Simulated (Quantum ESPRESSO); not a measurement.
# Electric field gradients in CO2

```
CELL_PARAMETERS angstrom
      4.78455     0.00000     0.00000
      0.00000     6.31554     0.00000
      0.00000     0.00000     5.67889
ATOMIC_POSITIONS crystal
  C  0.50000 0.85300 0.75000
  C  0.50000 0.14700 0.25000
  C  0.00000 0.64700 0.25000
  C  0.00000 0.35300 0.75000
  O  0.70097 0.14633 0.13358
  O  0.29903 0.85367 0.86642
  O  0.79903 0.35367 0.63358
  O  0.20097 0.64633 0.36642
  O  0.20097 0.35367 0.86642
  O  0.79903 0.64633 0.13358
  O  0.29903 0.14633 0.36642
  O  0.70097 0.85367 0.63358
```
The cell comes from the Materials Project (a computed structure). It is CO2 in Pbcn; whether this form has been observed was not checked. Stability against distortions was not tested. Forces on the atoms reach 0.14 eV/Å at this level.

Computed: field gradients by the PAW reconstruction of the field gradient on a scalar-relativistic PBE ground state (a modified build of Quantum ESPRESSO, JTH datasets), 22.5 Ha, k-mesh 5×4×4 through Γ.

```json
[
 {"site": "C (atoms 1, 2, 3, 4)", "site symmetry": "2", "Vzz (a.u.)": "-0.516", "η_Q": "0.01", "∣C_Q∣ (MHz)": "–"},
 {"site": "O (atoms 5, 6, 7, 8, 9, 10, …)", "site symmetry": "1", "Vzz (a.u.)": "0.715", "η_Q": "0.04", "∣C_Q∣ (MHz)": "4.30 (¹⁷O)"}
]
```

Quadrupole moments taken as inputs (sizes, barn, from the tables of PySCF and pymatgen): ¹⁷O 0.0256.

Principal values are ordered |Vxx| ≤ |Vyy| ≤ |Vzz|, η = (Vxx − Vyy)/Vzz, and C_Q = eQVzz/h is given by its size. Cores are frozen. Against all-electron runs on small test molecules, this scheme's |Vzz| missed by +9 % on C, −2 to +6 % on O.
